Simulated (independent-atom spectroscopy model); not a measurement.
X-ray reflectivity of CoSi₂ / Bi₂Se₃ / Sn / MgO

Calculated: specular X-ray reflectivity by Parratt recursion with Névot-Croce roughness and Henke factors; no beam divergence or background; θ is the grazing angle of incidence, not 2θ. Photon energy 8047.8 eV; layers from the top.

| layer | density (g/cm³) | thickness (nm) | roughness of its top (nm) |
| --- | --- | --- | --- |
| CoSi₂ | 4.47 | 20.8 | 0.82 |
| Bi₂Se₃ | 6.51 | 10 | 0.64 |
| Sn | 7.06 | 3.22 | 0.14 |
| MgO | 3.58 | substrate | 0.4 |

(θ (°), log₁₀ R): (0.080, -0.02), (0.110, -0.03), (0.140, -0.04), (0.170, -0.05), (0.200, -0.06), (0.230, -0.09), (0.260, -0.13), (0.290, -0.24), (0.320, -1.03), (0.350, -0.78), (0.380, -1.03), (0.410, -2.19), (0.440, -1.58), (0.470, -1.92), (0.500, -2.35), (0.530, -1.78), (0.560, -1.87), (0.590, -2.75), (0.620, -2.85), (0.650, -2.21), (0.680, -2.32), (0.710, -3.13), (0.740, -3.27), (0.770, -2.70), (0.800, -2.87), (0.830, -4.09), (0.860, -3.35), (0.890, -2.85), (0.920, -2.93), (0.950, -3.54), (0.980, -4.62), (1.010, -3.50), (1.040, -3.44), (1.070, -3.97), (1.100, -4.87), (1.130, -3.85), (1.160, -3.75), (1.190, -4.20), (1.220, -5.71), (1.250, -4.24), (1.280, -4.03), (1.310, -4.30), (1.340, -5.25), (1.370, -5.07), (1.400, -4.74), (1.430, -5.19), (1.460, -5.98), (1.490, -4.78), (1.520, -4.58), (1.550, -4.85)

The reflectivity stays below one half from 0.32° on. Away from its ends the grid shows 11 minima deeper than 0.02 in log₁₀ R, and log₁₀ R is -4.8 at 1.55°.
